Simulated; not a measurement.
According to the unnamed program at the PBE level (PAW), NaCuO2 in the monoclinic phase (C2/m; Na on 2c, O on 4i, Cu on 2a) relaxes to a = 6.665 Å, b = 2.771 Å, c = 6.122 Å, β = 120.3°. Cu has 4 nearest neighbours from 1.85 Å (square planar). Its formation energy from the elements is -0.97 eV/atom, with no fitted shifts.

The Kohn–Sham gap is 0.48 eV (indirect). Electrons at the band edge weigh 0.45, 0.69, 3.6 mₑ (principal values). The hole mass is 1.8, 3.0, 22 mₑ (principal values).

An equation-of-state fit gives a bulk modulus of 49.4 GPa.

The workflow started from an entry of the Crystallography Open Database (COD). Whether it is the stable phase at ambient conditions was not checked. Symmetry was held in the PBE relaxation; its stability against distortions is not shown here. No spin polarisation was allowed. No Hubbard U is applied. The references are the lowest solids computed at this level, not always the standard phases (solids in place of the gases).

Potentials: the later of the program's two PAW sets.
